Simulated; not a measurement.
# Bi2Se3 under strain: Quadrupolar parameters

The cell is a structure deposited in the COD, relaxed with PBE at fixed cell and then changed (z compressed by 1 %, ions relaxed).

```
CELL_PARAMETERS angstrom
1.96496 1.13447 9.05124
-1.96496 1.13447 9.05124
0.00000 -2.26894 9.05124
ATOMIC_POSITIONS crystal
Bi 0.59716 0.59716 0.59716
Bi 0.40284 0.40284 0.40284
Se 0.79591 0.79591 0.79591
Se 0.20409 0.20409 0.20409
Se 0.00000 0.00000 0.00000
```

Atoms are numbered from 1 in the order listed; like atoms form one site, named after its first atom.

Level of theory: DFT, PBE, plane waves and PAW, scalar-relativistic, 420 eV cutoff, Γ-centred 14×14×14 k-points, Fermi–Dirac smearing 0.05 eV.

Conventions: |V_zz| ≥ |V_yy| ≥ |V_xx|, η = (V_xx − V_yy)/V_zz, C_Q = eQV_zz/h.

²⁰⁹Bi: I = 9/2, Q = -516.0 mb. Nuclear quadrupole moments: year-2017 set (Pyykkö).

| site | atoms (order as listed) | first shell | V_xx, V_yy, V_zz (10²¹ V/m²) | η | C_Q (MHz) |
| --- | --- | --- | --- | --- | --- |
| Bi | 1, 2 | 6 Se at 2.79–2.95 Å | -1.18, -1.18, 2.36 | 0.00 | -29.4 |
| Se3 | 3, 4 | 3 Bi at 2.79 Å | -2.01, -2.01, 4.01 | 0.00 | – |
| Se5 | 5 | 6 Bi at 2.95 Å | -4.47, -4.47, 8.94 | 0.00 | – |

An axis of threefold or higher order runs through Bi, Se3 and Se5, so V_zz lies along it and η is zero.

Se has no stable isotope with a ground-state quadrupole moment in the table, so no C_Q is given.

With no gap above 0.1 eV, as in a metal, the gradients can converge slowly in k. Spin–orbit coupling is left out, which by the program's warning shifts gradients at and beside heavy atoms such as Bi by some per cent, and by up to a factor of two. Semilocal functionals make gaps too small and can close them, so the real compound need not be a metal. At this changed cell the PBE pressure is 13 GPa.

The run behind this (5 atoms in its input) took 2.2 min of wall time on one thread of Intel Xeon 6975P-C (Granite Rapids), with a peak memory of 1.5 GiB. The command was `dft run input.yaml --threads 1 --pin off --max-ram 3072MiB --backend cpu --events-out ev --progress --plain --runs-dir out`. The host was shared, so the time is rough. The program was a development build.
